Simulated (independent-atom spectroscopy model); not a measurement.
**X-ray reflectivity of HfO₂ / MoSe₂ / PbS / SiO₂**

Model calculation of the specular X-ray reflectivity by Parratt recursion with Névot-Croce roughness and Henke factors; no beam divergence or background; θ is the grazing angle of incidence, not 2θ. Photon energy 8047.8 eV; layers from the top.

| layer | density (g/cm³) | thickness (nm) | roughness of its top (nm) |
| --- | --- | --- | --- |
| HfO₂ | 9.34 | 2.26 | 0.44 |
| MoSe₂ | 6.1 | 27.7 | 0.43 |
| PbS | 6.94 | 2.82 | 0.94 |
| SiO₂ | 2.2 | substrate | 0.38 |

(θ (°), log₁₀ R): (0.080, -0.01), (0.110, -0.02), (0.140, -0.02), (0.170, -0.03), (0.200, -0.04), (0.230, -0.05), (0.260, -0.06), (0.290, -0.08), (0.320, -0.14), (0.350, -0.66), (0.380, -0.62), (0.410, -1.12), (0.440, -1.25), (0.470, -1.05), (0.500, -1.51), (0.530, -1.82), (0.560, -1.41), (0.590, -1.54), (0.620, -2.12), (0.650, -2.01), (0.680, -1.73), (0.710, -1.89), (0.740, -2.42), (0.770, -2.31), (0.800, -2.03), (0.830, -2.14), (0.860, -2.60), (0.890, -2.67), (0.920, -2.35), (0.950, -2.37), (0.980, -2.74), (1.010, -3.02), (1.040, -2.68), (1.070, -2.60), (1.100, -2.86), (1.130, -3.30), (1.160, -3.06), (1.190, -2.87), (1.220, -3.01), (1.250, -3.47)

The reflectivity stays below one half from 0.35° on. Away from its ends the grid shows 8 minima deeper than 0.02 in log₁₀ R, and log₁₀ R is -3.5 at 1.25°.
